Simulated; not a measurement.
## Data sheet: BeS (DFT)

BeS:
```xyz
6
Lattice="3.3989 0.0000 0.0000 -1.6994 2.9435 0.0000 0.0000 0.0000 7.6723" Properties=species:S:1:pos:R:3 pbc="T T T"
Be     1.6994     0.0000     0.0000
Be    -0.8497     1.4717     2.5574
Be     0.8497     1.4717     5.1149
S      1.6994     0.0000     3.8362
S     -0.8497     1.4717     6.3936
S      0.8497     1.4717     1.2787
```

Space group P6_422 (No. 181); conventional cell a = b = 3.399 Å, c = 7.672 Å, α = β = 90.00°, γ = 120.00°.

Method: the unnamed program at the LDA level (PAW). The cell and atoms are relaxed at this level. Other levels are named where they apply.

### Cell and energy

```json
{
 "volume_per_atom": "12.79 Å³",
 "density": "2.67 g/cm³",
 "Formation energy from the elements (no fitted shifts)": "-0.85 eV/atom"
}
```

### Electronic structure

```json
{
 "band_gap": "2.42 eV (indirect)",
 "valence_band_maximum": "on the Γ–M line, 4 % of the way from Γ",
 "conduction_band_minimum": "on the M–K line, 10 % of the way from M (6 equivalent valleys)",
 "smallest_direct_gap_on_the_standard_path": "3.75 eV",
 "electron_effective_mass": "0.30, 0.30, 0.57 mₑ (principal values)"
}
```

### Mechanics

```json
{
 "Bulk modulus (Birch–Murnaghan fit)": "110 GPa",
 "Pressure derivative B′": "3.8",
 "Elastic constants (relaxed ions, GPa)": "C11 = 208, C12 = 61.0, C13 = 57.9, C33 = 223, C44 = 71.9",
 "mechanical_stability": "stable (all eigenvalues of C positive)",
 "hill_bulk_and_shear_moduli": "110 and 74.1 GPa",
 "Young's modulus": "182 GPa",
 "Poisson's ratio": "0.23",
 "debye_temperature_from_the_elastic_constants": "743 K",
 "Piezoelectric stress constants (proper, relaxed ions, C/m²)": "e14 = 0.03, e25 = -0.03"
}
```

### Dielectric response

```json
{
  "Electronic dielectric constant ε∞ (DFPT)": "6.94 (xx = yy), 7.56 (zz)",
  "Static dielectric constant ε0 (ions relaxed, cell fixed)": "10.9 (xx = yy), 11.1 (zz)",
  "Born charges (a third of the trace)": "Be +1.83, S -1.83 e"
}
```

### Phonons

```json
{
 "Highest zone-centre frequency (without LO–TO term)": "641 cm⁻¹",
 "zone_centre_stability": "no imaginary mode at Γ",
 "dynamical_stability_on_the_path": "stable (no imaginary branch)",
 "zero_point_energy": "69.7 meV/atom",
 "Vibrational entropy at 300 K": "16.0 J/(K·mol of atoms)"
}
```

The start of the workflow was typed in or built on a structure type; neither database checked (COD, Materials Project) lists it. COD files the formula under space group No. 216. Its standing as an ambient phase is unchecked. The LDA relaxation kept the symmetry of its start. Signs of piezoelectric constants follow the polarity of the cell as given. The references are the lowest solids computed at this level, not always the standard phases.

Potentials: the earlier of the program's two PAW sets. The files were generated under PBE; for other functionals the program regenerates the frozen cores, and for LDA and PBEsol the local potential too.
